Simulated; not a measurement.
Monolayer Zr$_{2}$S (1T M2X-type, P-3m1 in the vacuum cell, 3 atoms) under equal strain ε along x and y, atoms relaxed, DFT-r²SCAN+D4 with PAW potentials. Strained cells keep size and symmetry, so buckling is not allowed; words on stability below refer to the unstrained layer.

```json
[
 {"ε (%)": "-4", "tension xx (N/m)": "-6.47"},
 {"ε (%)": "-2", "tension xx (N/m)": "-2.94"},
 {"ε (%)": "0", "tension xx (N/m)": "0.00"},
 {"ε (%)": "2", "tension xx (N/m)": "?"},
 {"ε (%)": "4", "tension xx (N/m)": "3.45"}
]
```

### Question
Fit the shown tensions and predict the withheld one.

### Answer
A parabola gives σ = -0.04 + 124.3ε + (-925)ε² N/m, whose slope estimates C11 + C12. At ε = 0.02 that is 2.08 N/m. The run itself gave 2.23 N/m.

The layer was typed in or built on a layer type; whether it exists free-standing was not checked. The r²SCAN+D4 relaxation kept the symmetry of its start; whether a distortion lowers the energy is not shown. No spin polarisation was allowed.

Potentials: the later of the program's two PAW sets.
